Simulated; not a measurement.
## Notes on YPt3

```
CELL_PARAMETERS angstrom
4.21497 0.00000 0.00000
0.00000 4.21497 0.00000
0.00000 0.00000 4.21497
ATOMIC_POSITIONS crystal
Y 0.00000 0.00000 0.00000
Pt 0.00000 0.50000 0.50000
Pt 0.50000 0.00000 0.50000
Pt 0.50000 0.50000 0.00000
```

The numbers come from plane-wave PAW DFT: r2SCAN, no spin polarisation, 500 eV, 8×8×8 Γ-centred k points, fermi-dirac occupations (width 0.1 eV). Nothing was relaxed.

Give the Bader charges.

Bader charges in e: Y +1.85, Pt -0.62. In the mean Y gives up most and Pt takes most.

What do density and ELF say about some of the short contacts?

Y–Pt at 2.98 Å: least valence density 0.20 e/Å³ and ELF 0.10 there. Pt–Pt at 2.98 Å: least valence density 0.28 e/Å³ and ELF 0.29 there. These are pseudo-fields; inside the PAW spheres they differ from the all-electron ones.

What does the stress say?

The pressure is -12.6 GPa (compression positive), so with the atoms held at these fractions the cell would first shrink.

What happens at the Fermi level?

It is a metal, with about 3 states/eV a cell as the mean within 0.25 eV of the Fermi level, mostly Pt d (73 %).

Origin: a known structure type with other elements, at an estimated volume, so it need not be a known compound.

Time and hardware: the run behind this (4 atoms in its input) took 51 s of wall time on one thread (processor not recorded). The program was a development build.
